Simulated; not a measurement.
CsBr (CsCl type, Pm-3m) at seven volumes, DFT-HSE06 with PAW potentials, scaled uniformly. One row is withheld.

```
V (Å³/atom)  P (GPa)  gap on the k-mesh (eV)
-----------  -------  ----------------------
37.651          1.59                    5.89
38.892          0.96                    5.76
40.134          0.44                    5.63
41.375          0.01                    5.51
42.616             ?                       ?
43.857         -0.65                    5.30
45.099         -0.90                    5.20
```

Task: Fit the shown pressures and predict the withheld one.

Result: P = (3/2)B₀(x^(7/2) − x^(5/2))[1 + (3/4)(B′ − 4)(x − 1)] with x = (V₀/V)^(2/3). Least squares on the six rows gives V₀ = 41.401 Å³/atom, B₀ = 13.1 GPa, B′ = 5.16. At V = 42.616, x = 0.9809 and P = -0.35 GPa. The run itself gave -0.35 GPa.

Task: Do the same for the gap.

Result: A parabola in y = ln(V/V₀) gives E_g = 5.51 + (-3.8)y + (2)y² eV; at y = 0.0289 that is 5.40 eV. The run gave 5.40 eV.

The cell was relaxed with HSE06 under the symmetry of its start. Scalar-relativistic: spin–orbit coupling is off unless named, which matters more the heavier the elements.

Potentials: the later of the program's two PAW sets.
